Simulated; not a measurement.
GeO$_{2}$ (rutile), relaxed and computed with several functionals (plane waves, PAW). Much of their spread follows the volume that each gives.

```
functional  V (Å³/atom)  B₀ by P(V) fit (GPa)
----------  -----------  --------------------
HSE06              9.27                   239
r²SCAN             9.31                   239
LDA                9.16                   241
PBEsol             9.42                     ?
PBE                9.75                   188
```

Fit a straight line to ln B₀ against ln V and predict the withheld value.

Least squares on the 4 shown rows: ln B₀ = -4.33 × ln V + (15.107), with a scatter of 2 %. For PBEsol this gives 220. The run itself gave 217, within the scatter.

All cells were relaxed under the symmetry of their starts (and spin orders); stability against distortions was not tested throughout. Scalar-relativistic: spin–orbit coupling is off unless named, which matters more the heavier the elements.

Potentials: the later of the program's two PAW sets.

The program is a plane-wave DFT code.
